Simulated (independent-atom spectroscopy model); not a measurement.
Simulated for a thin foil from relativistic binary-encounter-Bethe cross sections with tabulated yields, Coster-Kronig feeding and branching; no absorption or detector response. Only a fixed set of main lines is modelled (Kα, Kβ; from Sc Lℓ, Lη, Lα, Lβ1-4,6,15, Lγ1-3; from Gd Mα and Mβ, which are rough), and Siegbahn partners within 80 eV are merged at their weighted mean. Lines under 0.5 % are left out. Conditions: 200 keV beam, spectrum up to 20 keV.

Problem. Which composition gives this spectrum?

```csv
energy (keV),relative intensity
1.239,36.9
1.272,14.3
2.422,100.0
2.525,51.0
5.546,2.4
6.269,58.0
6.284,0.69
6.940,5.0
6.977,25.7
7.097,7.0
7.116,0.57
7.367,9.8
8.105,4.5
8.413,2.9
9.419,3.2
10.731,6.1
10.839,53.7
11.712,0.56
12.480,0.79
12.691,2.7
12.976,11.6
13.024,20.5
13.211,2.9
15.248,4.2
15.582,0.69
15.709,0.81
```

In this model the signal per atom, relative to the largest, is 0.580 for the peak at 6.269, 1.00 for the peak at 2.422.

A. TbBi₃
B. Tb₂Bi
C. TbBi
D. Tb₅Bi₃

Solution. C. Assignments: 1.239 Tb Mα1,2, 1.272 Tb Mβ, 2.422 Bi Mα1,2, 2.525 Bi Mβ, 5.546 Tb Lℓ, 6.269 Tb Lα1,2, 6.284 Tb Lη, 6.940 Tb Lβ4, 6.977 Tb Lβ1, 7.097 Tb Lβ3, 7.116 Tb Lβ6, 7.367 Tb Lβ2,15, 8.105 Tb Lγ1, 8.413 Tb Lγ2,3, 9.419 Bi Lℓ, 10.731 Bi Lα2, 10.839 Bi Lα1, 11.712 Bi Lη, 12.480 Bi Lβ6, 12.691 Bi Lβ4, 12.976 Bi Lβ2,15, 13.024 Bi Lβ1, 13.211 Bi Lβ3, 15.248 Bi Lγ1, 15.582 Bi Lγ2, 15.709 Bi Lγ3. Intensity over signal per atom gives Tb 58.0/0.580 ≈ 100, Bi 100.0/1.00 ≈ 100, in the ratio 1 : 1.
